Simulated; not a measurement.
## How far is this Na₄TmSb from the hull?

The calculation used DFT PBE, scalar-relativistic, plane waves, PAW, and for the lanthanide a 4f-in-core norm-conserving potential. No spin polarisation.

The zero of energy is the elements' standard structures at the same level; no fitted shifts are applied.

These are static total energies at zero pressure. Spin–orbit coupling, which can matter for Sb, is left out.

The competitors are the elements and 5 reference phases of this chemical system (from databases or known types: Na3Sb, NaSb, Tm3Sb, Tm5Sb3, TmSb), relaxed at the same level; other known phases may be missing.

The candidate was reached from: TiCrB4 type (P6/mmm).

Space group P6/mmm (No. 191). a = 5.625 Å, b = 5.625 Å, c = 6.260 Å, α = 90.00°, β = 90.00°, γ = 120.00°
| atom | site | symmetry | x | y | z |
| --- | --- | --- | --- | --- | --- |
| Na | 4h | 3m. | 0.3333 | 0.6667 | 0.7524 |
| Tm | 1b | 6/mmm | 0.0000 | 0.0000 | 0.5000 |
| Sb | 1a | 6/mmm | 0.0000 | 0.0000 | 0.0000 |

The lowest competing mixture at this composition:

```tsv
phase	space group	source	share of atoms	ΔE_f (eV/atom)
Na	-	element	0.6667	-0.0014
TmSb	Fm-3m (No. 225)	COD	0.3333	-1.087
```

The lowest database cell of Na (-0.0014) lies slightly below the reference, hence the non-zero entry.

Q: What are the hull's energy here, the candidate's formation energy and its margin?

A: The hull lies at -0.363 eV/atom, the weighted sum of the last column. The candidate has -0.121 eV/atom, which is 0.24 eV/atom above it. The candidate matches no cell in the subsets of the Crystallography Open Database and the Materials Project at hand. The margin is far too high for a likely synthesis.

The lanthanide is trivalent by construction, without f bands, f moments or other valences. The reference runs of the other elements, and any phases without the lanthanide, used 420 eV, which shifts energies against them by under 10 meV/atom. The lanthanide's reference is the lowest of its hcp, dhcp and fcc cells.
